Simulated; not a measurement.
An input:

Input:
```yaml
crystal:
  lattice:
    - [-3.3375594987, 3.3375594987, 2.6372984675]
    - [3.3375594987, -3.3375594987, 2.6372984675]
    - [3.3375594987, 3.3375594987, -2.6372984675]
  atoms:
    - { symbol: Hf, position: [0.6543042291, 0.1543042291, 0.8086084582] }
    - { symbol: Hf, position: [0.3456957709, 0.8456957709, 0.1913915418] }
    - { symbol: Hf, position: [0.1543042291, 0.3456957709, 0.5] }
    - { symbol: Hf, position: [0.8456957709, 0.6543042291, 0.5] }
    - { symbol: Ga, position: [0.25, 0.25, 0.0] }
    - { symbol: Ga, position: [0.75, 0.75, 0.0] }
kpoints:
  mp_grid: { grid: [10, 10, 10] }
hamiltonian:
  xc: r2scan
  pseudopotentials: { paw: { folder: ./paw }, kind: paw }
scf:
  occupations: { method: gaussian, width: 0.1 }
relax:
  f_tol: 0.01
  max_steps: 60
  cell: { stress_tol: 0.015 }
output: { eigenvalues: true }
```

### Question
How many symmetry operations and irreducible k-points will the run report?

### Answer
16 operations, 102 of 1000 k-points.

### Question
With a cutoff of 500 eV, how many plane waves at Γ?

### Answer
2993.

It took very roughly 10 core-minutes on shared server cores.

Space group I4/mcm. The first step of the workflow began from a Materials Project structure, measured or hypothetical; the Crystallography Open Database files this formula in space group No. 140, but the cells were not matched. Its standing as an ambient phase is unchecked. The r²SCAN relaxation kept the symmetry of its start; its stability against distortions is not shown here. No spin polarisation was allowed. Spin–orbit coupling is left out wherever it is not named.

Potentials: the earlier of the program's two PAW sets. The files were generated under PBE; for other functionals the program regenerates the frozen cores, and for LDA and PBEsol the local potential too.

The program is a plane-wave DFT code.
